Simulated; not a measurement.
A run. Input:

Input:
```yaml
crystal:
  lattice:
    - [0.0, 2.061932757, 2.061932757]
    - [2.061932757, 0.0, 2.061932757]
    - [2.061932757, 2.061932757, 0.0]
  atoms:
    - { symbol: Au, position: [0.0, 0.0, 0.0] }
kpoints:
  mp_grid: { grid: [17, 17, 17] }
  band_path:
    path:
      - [[0.0, 0.0, 0.0], [0.5, 0.0, 0.5], [0.625, 0.25, 0.625]]  # Γ-X-U
      - [[0.375, 0.375, 0.75], [0.0, 0.0, 0.0], [0.5, 0.5, 0.5], [0.5, 0.25, 0.75], [0.5, 0.0, 0.5]]  # K-Γ-L-W-X
    npoints: 18
hamiltonian:
  xc: r2scan
  pseudopotentials: { paw: { folder: ./paw }, kind: paw }
scf:
  n_extra_bands: 8
  convergence: { dr2_threshold: 0.0000000001 }
  occupations: { method: gaussian, width: 0.1 }
checkpoint: { write: metal.run }
output:
  forces: true
  stress: true
  eigenvalues: true
  cutoff_correction: 700 eV
  dos:
    e_range: [-15.0, 12.0]
    de: 0.05
    nscf_kmesh: { grid: [26, 26, 26] }
    projected: { site_lists: { cell: [Au] } }
```

Output (shortened):

```
Pseudopotential: Au, paw, valence charge 19
Functional definition: r2SCAN
Crystal: 1 atoms, lattice volume = 17.533 Å³
Basis set: ecut = 500 eV, 459 PW (Γ), exchange–correlation on 96×96×96 points (64 copies of the dense FFT grid, shifted against one another)
Bands: 18, of which v1, the nominal top of the filled ones, is band 10 counted from 1 (9 counted from 0)
Symmetry: 48 space group operations
Space group: Fm-3m (ITA 225), of the structure as read, at distance tolerance 2.6e-5 Å
k-points: 165 of 4913
iter 1 solved again at ethr=2.35e-3 eV; its pass at ethr=3.10e-3 eV (dr2=4.47e-1 eV) is discarded
SCF iter   1: F=—  HF=-13165.235743 eV  |F-HF|=—  |Δ(HF+E_count)|=         —  Δρ=4.75e-2  dr2=4.50e-1  dr2_τ=1.53e-2  ethr=2.35e-3  ⟨swp⟩=1.2  Hψ=18361  notcnv=0
preconditioner: auto → none
SCF iter   2: F=—  HF=-13165.133751 eV  |F-HF|=—  |Δ(HF+E_count)|=   1.02e-1  Δρ=2.24e-2  dr2=9.66e-2  dr2_τ=6.76e-3  ethr=2.35e-3  ⟨swp⟩=2.0  Hψ=4347  notcnv=0
SCF iter   3: F=—  HF=-13165.135837 eV  |F-HF|=—  |Δ(HF+E_count)|=   2.09e-3  Δρ=4.39e-3  dr2=2.47e-3  dr2_τ=2.23e-4  ethr=5.08e-4  ⟨swp⟩=2.2  Hψ=5038  notcnv=0  defer=203
SCF iter   4: F=—  HF=-13165.138079 eV  |F-HF|=—  |Δ(HF+E_count)|=   2.24e-3  Δρ=1.10e-3  dr2=2.07e-4  dr2_τ=1.36e-5  ethr=1.30e-5  ⟨swp⟩=2.0  Hψ=3837  notcnv=0  defer=203
SCF iter   5: F=—  HF=-13165.138035 eV  |F-HF|=—  |Δ(HF+E_count)|=   4.33e-5  Δρ=7.92e-5  dr2=6.66e-7  dr2_τ=3.51e-7  ethr=1.09e-6  ⟨swp⟩=2.2  Hψ=3628  notcnv=0  defer=203
SCF iter   6: F=—  HF=-13165.138017 eV  |F-HF|=—  |Δ(HF+E_count)|=   1.87e-5  Δρ=1.05e-5  dr2=1.59e-8  dr2_τ=9.46e-10  ethr=3.51e-9  ⟨swp⟩=2.0  Hψ=3798  notcnv=0  defer=203
SCF iter   7: F=—  HF=-13165.138017 eV  |F-HF|=—  |Δ(HF+E_count)|=   9.18e-9  Δρ=1.08e-6  dr2=1.44e-10  dr2_τ=8.65e-12  ethr=8.36e-11  ⟨swp⟩=2.0  Hψ=3611  notcnv=0  defer=203
SCF iter   8: F=-13165.138017 eV  HF=-13165.138017 eV  |F-HF|=7.28e-12  |Δ(HF+E_count)|=  1.42e-10  Δρ=7.18e-8  dr2=3.68e-13  dr2_τ=1.39e-13  ethr=1.00e-12  ⟨swp⟩=6.4  Hψ=12367  notcnv=0
SCF 1 converged in 8 iterations: F = -13165.138017 eV  dr2 = 3.68e-13
NSCF: frozen V_eff on 110 k-points
NSCF: frozen V_eff on 511 k-points
SCF converged after 8 iterations
Free energy (F): -13165.138017 eV
Harris-Foulkes:  -13165.138017 eV  (|F-HF|=7.28e-12)
Internal energy: -13165.136021 eV  (E = F + TS)
E sigma→0 (E₀):  -13165.137019 eV
Entropy (-TS):   -0.001996 eV (-1.996 meV/atom)
Estimated correction to a cutoff of 700 eV: -0.001089 eV
Fermi energy:    19.782718 eV
--- Per-component energies (eV) ---
  E_band       = -240.146874
  E_kinetic    = 578.624843
  E_local      = -1748.297392  (includes V_loc(G=0)·N_el)
  E_nonlocal   = 99.788653
  E_hartree    = 756.078963
  E_xc         = -205.497958
  E_vxc        = -290.566717  (∫ρ·V_xc dr)
  E_paw        = -9755.969938  (= ΣΔE_a)
  E_vpaw       = -411.870988  (= ΣTr[D̂ρ^β])
  E_aug_tail   = 0.000146  (compensation charges beyond the density's cutoff)
  E_vtau       = 20.016671  (kinetic-family band-sum trace: ∫τ·v_τ [+ j·A + Jᵃ·Aᵃ] dr)
  E_ewald      = -2889.686890
  E_core_change = -0.176448  (= ΣΔE_core)
  E_smearing   = -0.001996  (= −TS)
  E_closure    = 0.000000  (closes the sum)
  Σ components = -13165.138017   (vs F -13165.138017, Δ=0.00e0)
  [band-id]    e_kinetic+e_local+e_nonlocal+2·e_hartree+e_vxc+e_vpaw+e_augmentation_tail+e_vtau = -240.146857   (vs E_band -240.146874, Δ=1.71e-5)
--- Forces (eV/Å), atoms counted from 1 ---
  atom   1  Au     0.00000000     0.00000000     0.00000000
  max |Σ_I F_I| component: 0.0 eV/Å
--- Stress (GPa, compression-positive) ---
        0.000029       0.000000       0.000000
        0.000000       0.000029       0.000000
        0.000000       0.000000       0.000029
  P = ⅓ Tr σ = 0.0000 GPa (0.000 kbar)
--- Band table (eV; the first three rows and the last of 165) ---
  k-point 0: bands = ["-87.9922", "-38.6740", "-38.6740", "-38.6740", "9.8616", "14.8351", "14.8351", "14.8351", "16.2918", "16.2918", "34.8365", "38.7731", "38.7731", "38.7731", "44.0027", "48.0320", "48.0320", "48.0320"]
  k-point 1: bands = ["-87.9918", "-38.6812", "-38.6751", "-38.6751", "9.9843", "14.7977", "14.8765", "14.8765", "16.2739", "16.2739", "34.9715", "37.9875", "38.9097", "38.9097", "44.6094", "46.7183", "47.3548", "47.3548"]
  k-point 2: bands = ["-87.9907", "-38.7016", "-38.6782", "-38.6782", "10.3405", "14.7067", "14.9819", "14.9819", "16.2407", "16.2407", "35.2180", "36.4078", "39.2895", "39.2895", "43.8582", "45.9760", "45.9760", "47.2755"]
  k-point 164: bands = ["-87.9772", "-38.8209", "-38.8082", "-38.7543", "13.6542", "14.2416", "14.5721", "16.2031", "17.7681", "24.0575", "26.0300", "26.6106", "29.5906", "42.5022", "42.6702", "45.0115", "47.8979", "51.9057"]
```

Cost: roughly 21 core-seconds on shared cores.

Symmetry was held in the r²SCAN relaxation. Spin–orbit coupling is left out wherever it is not named.

Potentials: the earlier of the program's two PAW sets. The files were generated under PBE; for other functionals the program regenerates the frozen cores, and for LDA and PBEsol the local potential too.

The program is a plane-wave DFT code.
